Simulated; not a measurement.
Task: RbH (rock salt, space group No. 225) is relaxed with the unnamed program at the PBE level (PAW). What lattice parameters of the conventional cell result?

Result: a = 6.050 Å.

Task: Is it a metal or does it have a gap at this level?

Result: A gap of 2.92 eV, direct.

The measured cell (COD 4106785, doi:10.1021/ja2067687; 298 K, pressure taken as ambient) has 27.35 Å³ per atom; the computed volume differs by 1.2 %, which includes thermal expansion and zero-point motion.

Space group Fm-3m (rock salt). The workflow started from an entry of the Crystallography Open Database (COD, 298 K). Whether it is the stable phase at ambient conditions was not checked. The cell was relaxed with PBE under the symmetry of its start; its stability against distortions is not shown here. Scalar-relativistic: spin–orbit coupling is off unless named, which matters more the heavier the elements.

Potentials: the later of the program's two PAW sets.
